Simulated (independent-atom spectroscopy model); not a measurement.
X-ray reflectivity of SiO₂ / In / Ga₂O₃ / SnO₂ / Si

Model calculation of the specular X-ray reflectivity by Parratt recursion with Névot-Croce roughness and Henke factors; no beam divergence or background; θ is the grazing angle of incidence, not 2θ. Photon energy 10000 eV; layers from the top.

```tsv
layer	density (g/cm³)	thickness (nm)	roughness of its top (nm)
SiO₂	2.04	39.1	0.51
In	7.04	14.6	0.54
Ga₂O₃	5.46	5.61	0.16
SnO₂	6.28	31	0.21
Si	2.33	substrate	0.92
```

(θ (°), log₁₀ R): (0.060, 0.00), (0.070, 0.00), (0.080, 0.00), (0.090, 0.00), (0.100, -0.01), (0.110, -0.01), (0.120, -0.01), (0.130, -0.01), (0.140, -0.01), (0.150, -0.01), (0.160, -0.02), (0.170, -0.04), (0.180, -0.16), (0.190, -0.17), (0.200, -0.07), (0.210, -0.08), (0.220, -0.13), (0.230, -0.20), (0.240, -0.17), (0.250, -0.14), (0.260, -0.16), (0.270, -0.26), (0.280, -0.57), (0.290, -0.60), (0.300, -0.67), (0.310, -0.69), (0.320, -0.60), (0.330, -0.74), (0.340, -1.23), (0.350, -1.88), (0.360, -1.93), (0.370, -1.72), (0.380, -1.83), (0.390, -2.52), (0.400, -1.78), (0.410, -1.46), (0.420, -1.56), (0.430, -1.97), (0.440, -2.38), (0.450, -2.21), (0.460, -1.82), (0.470, -1.60), (0.480, -1.65), (0.490, -1.97), (0.500, -2.52), (0.510, -2.70), (0.520, -2.80), (0.530, -2.79), (0.540, -2.60), (0.550, -2.79), (0.560, -3.20), (0.570, -2.58), (0.580, -2.30), (0.590, -2.40), (0.600, -2.84), (0.610, -3.65), (0.620, -3.99), (0.630, -3.20), (0.640, -2.65), (0.650, -2.43)

The reflectivity stays below one half from 0.28° on. Away from its ends the grid shows 9 minima deeper than 0.02 in log₁₀ R, and log₁₀ R is -2.4 at 0.65°. Above the critical angle this step would barely resolve the fastest fringes.
